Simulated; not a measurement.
Li₂S (anti-fluorite, Fm-3m) at seven volumes, the unnamed program at the LDA level (PAW), scaled uniformly. One row is withheld.

```tsv
V (Å³/atom)	P (GPa)
13.083	?
13.514	3.22
13.946	1.49
14.377	0.00
14.808	-1.28
15.239	-2.40
15.671	-3.36
```

Question: Fit the shown pressures and predict the withheld one.

Answer: P = (3/2)B₀(x^(7/2) − x^(5/2))[1 + (3/4)(B′ − 4)(x − 1)] with x = (V₀/V)^(2/3). Least squares on the six rows gives V₀ = 14.378 Å³/atom, B₀ = 46.1 GPa, B′ = 3.87. At V = 13.083, x = 1.0649 and P = 5.22 GPa. The run itself gave 5.23 GPa.

Symmetry was held in the LDA relaxation.

Potentials: the later of the program's two PAW sets.
